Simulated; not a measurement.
Si2Mo, in the lowest among the structures calculated here: I4/mmm (No. 139), tI6; a = 3.1902 Å, b = 3.1902 Å, c = 7.8206 Å, α = 90.00°, β = 90.00°, γ = 90.00°; Mo 2a (0.000, 0.000, 0.000); Si 4e (0.000, 0.000, 0.335). Computed with PBEsol (plane waves to 420 eV, PAW, scalar-relativistic). Element references, the lowest calculated here: Si (Fd-3m), Mo (Im-3m).

Total energies (eV/atom, σ → 0; comparable only within this code, potentials and settings):

```tsv
phase	E (eV/atom)
Si2Mo (I4/mmm)	-2047.422
Si (Fd-3m)	-621.492
Mo (Im-3m)	-4897.468
Si3Mo5 (I4/mcm)	-3294.436
```

Problem. What is the formation energy of this I4/mmm form of Si2Mo from the elements?

Solution. E_f = -2047.422 − [2 × (-621.492) + 1 × (-4897.468)] / 3 = -0.60 eV/atom (-1.8 eV per formula unit).

Problem. Is it stable against the other phases calculated?

Solution. Yes: the most favourable decomposition, Si2Mo → 0.2 Si3Mo5 + 1.4 Si (Si Fd-3m, Si3Mo5 I4/mcm), costs 0.36 eV/atom.

Problem. Over what range of chemical potentials is Si2Mo stable among the phases calculated here? Give the corners of its window as Δμ = μ − μ(element).

Solution. 
```csv
in equilibrium with,Δμ(Mo) (eV),Δμ(Si) (eV)
Si,-1.81,0.00
Si3Mo5,-0.27,-0.77
```

At every corner Σ nΔμ equals the formation energy, about -1.8 eV per formula unit; the corners carry the error of several atoms' energies, a few 0.01 eV.

Hull of the energies calculated here, no anion corrections, zero temperature, no zero-point energy; an uncalculated phase could lie lower. Values are rounded to 0.01 eV/atom. The compounds carry no spin polarisation.
